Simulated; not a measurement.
V2O3 (corundum, R-3c), PBEsol (plane waves, PAW), all energies at zero smearing, with the estimated change up to a 700 eV cutoff added, with one set of potentials and settings (totals compare only within such a set). Cell of 10 atoms (4 V, 6 O): -14914.593 eV.

```tsv
element	reference phase	E (eV/atom)
V	Im-3m, 1 atoms in the cell	-2885.2974
O	C2/m, 4 atoms in the cell, spin-polarised	-558.3609
```

Formation energy per atom, worked out: (-14914.593 − 4×(-2885.2974) − 6×(-558.3609))/10 = -2.324 eV/atom (-224 kJ per mol of atoms), at 0 K, without zero-point energy or fitted corrections.

The cell was relaxed with PBEsol under the symmetry of its start. The final state is ferromagnetic, chosen from 5 collinear starts compared on coarse meshes (ties went to the first, and starts can fall back to one state), not a proven ground state. No Hubbard U is applied. The references are the lowest solids computed at this level, not always the standard phases (solids in place of the gases).

Potentials: the earlier of the program's two PAW sets. The files were generated under PBE; for other functionals the program regenerates the frozen cores, and for LDA and PBEsol the local potential too.
